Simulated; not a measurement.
# Stress against strain in La$_{3}$In

```
CELL_PARAMETERS angstrom
5.08540 0.00000 0.00000
0.00000 5.08540 0.00000
0.00000 0.00000 5.08540
ATOMIC_POSITIONS crystal
La 0.00000 0.50000 0.50000
La 0.50000 0.00000 0.50000
La 0.50000 0.50000 0.00000
In 0.00000 0.00000 0.00000
```

Atom numbers follow the list: La1, La2, La3, In4.

The geometry is COD entry 1538828, unchecked; take it as a test cell.

Spin–orbit coupling is left out, though it moves levels of the heavy atoms by tenths of an eV or more.

Theory: DFT, PBEsol, all-electron LAPW, scalar-relativistic.

Settings: a Γ-centred 7×7×7 k mesh, Fermi–Dirac smearing of 0.05 eV, basis error target 1 meV/atom, no spin polarisation.

The strain is applied along the Cartesian axes of the cell as listed (γ is the engineering shear, twice εxy = εyz = εzx). Fractional coordinates are held (clamped ions).

σ is the change of stress from the unstrained cell, whose pressure is -2.63 GPa (positive in compression); in σ tension is positive, so slopes are stress–strain coefficients at that pressure. In a metal the k mesh adds noise.

Only quantities that a quadratic follows smoothly over the whole series are listed; rougher ones are left out.

```csv
γ,σxy (GPa)
-0.0200,-0.41
-0.0100,-0.20
0.0000,0.00
0.0200,0.43
```

(1) Fit the series and read off the stiffness at zero strain.

(2) One run, at γ = 0.0100, is withheld. Predict its row.

Results:

(1) Least-squares fits y = p0 + p1 x + p2 x² to the rows give σxy (GPa): p1 = 20.9, p2 = 18. So C44 (clamped ions) = 21 GPa.

(2) The fits give 0.21; the run gave 0.21.

Time and hardware: 5 timed runs behind this (inputs of 4 atoms) took 22 to 74 s of wall time each (median 24 s), on one thread of AMD EPYC 9R45 (Zen 5) or Arm Neoverse V1. Launch command: `dft run input.yaml --threads 1 --pin off --max-ram 4096MiB --backend cpu --events-out ev --progress --plain --runs-dir out`. The hosts were shared with other jobs. The program was a development build.
